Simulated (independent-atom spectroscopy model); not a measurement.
Electron backscattering and penetration of LiH₂ClO

Material: LiH₂ClO, density 1.73 g/cm³ (from a DFT-relaxed cell). Monte Carlo simulation with 6000 electron tracks, free-atom Dirac elastic cross sections and the Joy-Luo stopping power; no straggling, secondaries or channelling.

Beam tilt 30° from the normal.

| beam (keV) | backscatter coefficient | mean exit energy / beam energy | depth holding 99 % of tracks (nm) | median deposition depth (nm) | radius holding 90 % of exits (nm) |
| --- | --- | --- | --- | --- | --- |
| 3 | 0.17 | 0.62 | 190 | 67 | 110 |
| 7 | 0.18 | 0.63 | 780 | 280 | 520 |
| 30 | 0.16 | 0.62 | 9600 | 3500 | 6500 |

Run: 0.93 s of CPU time on 1 thread of Intel(R) Xeon(R) Processor @ 2.60GHz (shared host), peak memory 0.87 GiB.
